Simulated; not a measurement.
PbI$_{2}$:
```cif
data_I2Pb
_chemical_formula_sum 'Pb1 I2'
_space_group_name_H-M_alt 'P 1'
_space_group_IT_number 1
_cell_length_a 4.59404
_cell_length_b 4.59404
_cell_length_c 7.12778
_cell_angle_alpha 90.000
_cell_angle_beta 90.000
_cell_angle_gamma 120.000
loop_
_space_group_symop_operation_xyz
  'x, y, z'
loop_
_atom_site_label
_atom_site_type_symbol
_atom_site_fract_x
_atom_site_fract_y
_atom_site_fract_z
_atom_site_occupancy
Pb1 Pb 0.00000 0.00000 0.00000 1
I1 I 0.33333 0.66667 0.26242 1
I2 I 0.66667 0.33333 0.73758 1
```

This is the r²SCAN+D4-relaxed structure.

**Question.** All from plane-wave PAW r²SCAN+D4, unless another level is named. Estimate the band gap.

**Answer.** 2.67 eV (direct).

**Question.** What about the electron effective mass with spin–orbit coupling?

**Answer.** 0.25, 0.25, 1.9 mₑ (principal values).

**Question.** Give the gap with spin–orbit coupling.

**Answer.** 1.80 eV.

**Question.** Next, the valence-band maximum?

**Answer.** at A.

Space group P-3m1 (CdI2 type). Symmetry was held in the r²SCAN+D4 relaxation; of distortions, only those at the zone centre were tested. Scalar-relativistic: spin–orbit coupling is off unless named, which matters more the heavier the elements.

Potentials: the later of the program's two PAW sets.
